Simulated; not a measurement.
PaS in the rocksalt structure

Level of theory: DFT, PBE, scalar-relativistic, collinear spin; plane waves to 420 eV with PAW datasets, 10×10×10 k-mesh, Gaussian smearing of 0.05 eV; PAW files: the program's generated set soft_2.

```
CELL_PARAMETERS angstrom
0.00000 2.75311 2.75311
2.75311 0.00000 2.75311
2.75311 2.75311 0.00000
ATOMIC_POSITIONS crystal
Pa 0.50000 0.50000 0.50000
S 0.00000 0.00000 0.00000
```

The cell was built from a prototype; rock salt is the usual structure of such lanthanide and actinide compounds.

Magnetic state: non-magnetic, site spin moments none.

The cell is relaxed to zero pressure at this level.

The cell has space group Fm-3m (read at 0.01 Å). In it the stress is 0.00, 0.00, 0.00, 0.00, 0.00, 0.00 GPa and the largest force component 0.000 eV/Å. Each change below starts from this cell, without further relaxation. Stress is in GPa, positive in compression, in the order xx, yy, zz, yz, xz, xy; energies are counted from the cell above and are free energies with the smearing's entropy, which match forces and stress in a metal.

Q: What happens when atom 1 (Pa) is moved by 0.08 Å along x?

A: The energy changes by 32.3 meV per cell, and the force on it along the shift is -0.811 eV/Å (−F/u = 10.13 eV/Å²). Stress: 0.99, 0.04, 0.04, 0.00, 0.00, 0.00.
```tsv
atom	Fx (eV/Å)	Fy	Fz
Pa1	-0.811	0.000	0.000
S2	0.811	0.000	0.000
```
In a harmonic crystal the energy would rise by −½F·u = ½ × 10.13 × 0.08² eV = 32.4 meV, which matches.

Q: What happens when atom 1 (Pa) is moved by 0.08 Å along y?

A: The energy changes by 32.3 meV per cell, and the force on it along the shift is -0.811 eV/Å (−F/u = 10.13 eV/Å²). Stress: 0.04, 0.99, 0.04, 0.00, 0.00, 0.00.
| atom | Fx (eV/Å) | Fy | Fz |
| --- | --- | --- | --- |
| Pa1 | 0.000 | -0.811 | 0.000 |
| S2 | 0.000 | 0.811 | 0.000 |
In a harmonic crystal the energy would rise by −½F·u = ½ × 10.13 × 0.08² eV = 32.4 meV, which matches.

Q: What stress follows from an engineering strain of -1 % in zz, atoms carried along?

A: 0.29, 0.29, 3.82, 0.00, 0.00, 0.00 GPa; the energy changes by 4.9 meV per cell.
The change of the stress over the strain gives a clamped-atom stiffness of about 382 GPa for this component, a secant value that lies under the elastic constant in tension and over it in compression, by several per cent for each per cent of strain.
In a harmonic crystal the energy would rise by V(½Cε² − σ₀ε), with σ₀ the stress of the unstrained cell, = 5.0 meV, which matches.

Q: A single strain component, atoms carried along, gave the stress -0.55, -0.55, -6.22, 0.00, 0.00, 0.00. Which component, and about how large?

A: An engineering strain of 2 % in zz; the energy changes by 17.1 meV per cell.

Q: All atoms and the cell are disturbed at random:
```xyz
2
Lattice="0.0265 2.7477 2.7363 2.8125 -0.0171 2.7798 2.8101 2.7889 -0.0148" Properties=species:S:1:pos:R:3 pbc="T T T"
Pa    2.8275    2.8003    2.7341
S    -0.0030   -0.0405    0.0166
```
Give the energy change, the stress and the forces.

A: 52.5 meV per cell; stress -5.35, -2.49, -2.01, -0.05, 0.09, 0.03 GPa.
| atom | Fx (eV/Å) | Fy | Fz |
| --- | --- | --- | --- |
| Pa1 | -0.051 | -0.749 | 0.321 |
| S2 | 0.051 | 0.749 | -0.321 |

Q: All atoms and the cell are disturbed at random:
```
CELL_PARAMETERS angstrom
-0.05470 2.74979 2.79068
2.73444 -0.01342 2.74940
2.70232 2.67639 0.01870
ATOMIC_POSITIONS crystal
Pa 0.51913 0.47932 0.50168
S 0.98087 0.02068 0.99832
```
Give the energy change, the stress and the forces.

A: 141.9 meV per cell; stress 3.38, 6.83, -0.13, 0.22, 0.04, 0.53 GPa.
| atom | Fx (eV/Å) | Fy | Fz |
| --- | --- | --- | --- |
| Pa1 | 1.120 | -1.321 | 0.043 |
| S2 | -1.120 | 1.321 | -0.043 |

For elements this heavy, spin–orbit coupling would shift levels and gaps; it isn't included here.

Time and hardware: 7 timed runs behind this (inputs of 2 atoms) took 11 s to 1.7 min of wall time each (median 16 s), on 2 threads of Arm Neoverse V1. Launch command: `dft run input.yaml --threads 2 --pin off --max-ram 3072MiB --backend cpu --events-out ev --progress --plain --runs-dir out`. The hosts were shared, and the program was a development build.
